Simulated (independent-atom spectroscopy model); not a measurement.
## Photoelectron survey of TiBr₃

Material: TiBr₃, density 4.233 g/cm³ (from a cell in the Crystallography Open Database). Peak areas are calculated for a homogeneous solid (computed cross sections, dipole angular factors, TPP-2M paths, tabulated binding energies of the elements, no chemical shifts). The TPP-2M gap parameter is set to 0, which shortens the paths if the solid is an insulator. At this photon energy non-dipole terms are ignored and TPP-2M is extrapolated. Listed are full shells bound by more than 14 eV, with kinetic energy above 150 eV and area above 1 % of the strongest (a doublet is listed only if both partners pass the cuts on binding and kinetic energy, and then whole if its stronger partner passes 1 %); Auger lines and the 2s levels of N, O and F are left out, and shallow levels are bands in real solids.

Conditions: photon energy 2984.3 eV, 54.7° between source and analyser.

```csv
binding energy (eV),assignment,relative intensity
27.0,Br 4s,1.7
32.6,Ti 3p,1.2
58.7,Ti 3s,1.2
69.0,Br 3d5/2,4.9
70.0,Br 3d3/2,3.4
182.0,Br 3p3/2,20.1
189.0,Br 3p1/2,10.7
257.0,Br 3s,13.3
453.8,Ti 2p3/2,6.2
460.2,Ti 2p1/2,3.2
560.9,Ti 2s,7.5
1550.0,Br 2p3/2,100.0
1596.0,Br 2p1/2,51.8
1782.0,Br 2s,39.2
```
